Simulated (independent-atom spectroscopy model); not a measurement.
# Angle-resolved photoemission from 2.1 nm LiNbO₃ on GaN

Simulated: angle-resolved photoelectron peak ratio of a uniform film on a substrate, with effective attenuation lengths from TPP-2M inelastic mean free paths (nominal band gaps) corrected for elastic scattering by the single-scattering albedo, Dirac-Hartree-Slater cross sections, magic-angle geometry in the dipole approximation. Angles are from the surface normal. Film LiNbO₃ (4.49 g/cm³) on GaN (6.15 g/cm³), photon energy 1486.7 eV, peaks O 1s (film) and Ga 2p3/2 (substrate).

Attenuation lengths: 1.69 nm for the film peak in the film, 0.801 nm for the substrate peak in the film and 0.707 nm in the substrate.

The ratio is R = R∞·[1 − exp(−d/(L_f cos θ))]/exp(−d/(L_s cos θ)), with L_f and L_s the first two lengths and R∞ = 0.4059 the ratio of the bulk signals, which holds the third.

| emission angle (°) | film/substrate ratio |
| --- | --- |
| 0 | 3.97 |
| 10 | 4.16 |
| 20 | 4.84 |
| 30 | 6.38 |
| 40 | 9.97 |
| 45 | 13.7 |
| 50 | 20.5 |
| 55 | 34.7 |
